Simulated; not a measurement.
Formation energies at 0 K from plane-wave PAW PBE, against the elements in the same set-up, with no fitted corrections:

| phase | ΔH_f (eV/atom) |
|---|---|
| LaPd5, P6/mmm (La on 1a, Pd on 3g, Pd on 2c) | -0.570 |
| LaPd, Cmcm (La on 4c, Pd on 4c) | -0.815 |
| LaPd3, Cu3Au type | -0.795 |
| LaPd2, I4/mmm (La on 2a, Pd on 4d) | -0.579 |

Q: Is LaPd2, I4/mmm (La on 2a, Pd on 4d) stable against these phases and the elements?

A: The lowest competing mixture is 0.67 LaPd3 + 0.33 LaPd (fractions of atoms) at -0.802 eV/atom, so it lies 223 meV/atom above it and would decompose. The full set behind this holds at least three quarters of the ordered compounds of these elements in the selection from the Crystallography Open Database that was checked; others could change the result.

Standing as an ambient phase not checked: LaPd2, I4/mmm (La on 2a, Pd on 4d); LaPd5, P6/mmm (La on 1a, Pd on 3g, Pd on 2c); LaPd, Cmcm (La on 4c, Pd on 4c); LaPd3, Cu3Au type. All cells were relaxed under the symmetry of their starts (and spin orders); stability against distortions was not tested throughout. Rows with no word on spin ran without spin polarisation. Scalar-relativistic: spin–orbit coupling is off unless named, which matters more the heavier the elements.

Potentials: the later of the program's two PAW sets.

Formation energies count from the lowest solids of the elements computed at the same level, not from gases.
